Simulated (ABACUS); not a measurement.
Set-up for a self-consistent single point of TePb (Fm-3m, 2 atoms in the cell; from Materials Project mp-19717, changed as shown).

```
TePb
1.0
    0.00000     3.24894     3.24894
    3.24894     0.00000     3.24894
    3.24894     3.24894     0.00000
Te Pb
1 1
Direct
  0.00000   0.00000   0.00000
  0.50000   0.50000   0.50000
```

Method: PBE, PseudoDojo 0.5 standard norm-conserving PBE (tails mended) pseudopotentials (plane waves; ABACUS).

ABACUS settings:

```
setting                                                               value
---------------  ----------------------------------------------------------
KPT                                                       Gamma 8 8 8 0 0 0
basis_type                                                               pw
dft_functional                                                          PBE
ecutwfc                                                             82.3 Ry
smearing_method                                                    gaussian
smearing_sigma                                               0.000734986 Ry
potentials       PseudoDojo 0.5 standard norm-conserving PBE (tails mended)
symmetry                                                                  1
symmetry_prec                                                         1e-05
ks_solver                                                                cg
scf_nmax                                                                100
scf_thr                                                          1.0e-09 Ry
mixing_type                                                         broyden
mixing_beta                                                             0.7
```

Results:

```
Quantity                                                 Result
------------------------------------------------  -------------
Number of valence electrons                                  30
Number of bands                                              25
Number of k-points after the program's reduction             29
Number of plane waves (most at a k-point)                  5874
Number of SCF iterations                                     10
FFT grid                                           54 × 54 × 54
Free energy E − TS                                -4753.8387 eV
Top of the valence band (on the code's own zero)        8.77 eV
Gap on the k-point mesh                                 0.77 eV
Pressure                                               1.27 GPa
```

Stress (GPa, positive for compression):
```
1.27  0.00  0.00
0.00  1.27  0.00
0.00  0.00  1.27
```

The gap is read on the k-point mesh of the run and can differ from the gap over the whole zone at this level.

For comparison: a first run was changed to give this one (volume scaled by 0.98), and from it to this one the free energy goes up by 3.7 meV/atom, the pressure goes from 0.40 to 1.27 GPa and the gap on the mesh goes from 0.809 to 0.770 eV.

Spin-orbit coupling is left out, which matters for bands and gaps with elements this heavy. The structure comes from a collection of computed structures, made at another level of theory; the collection holds predicted forms beside known ones.

Cost on one core: about 4 core-minutes (a rough figure).

“Tails mended”: in these copies of the files the far tail of each local potential was reset to the Coulomb form.
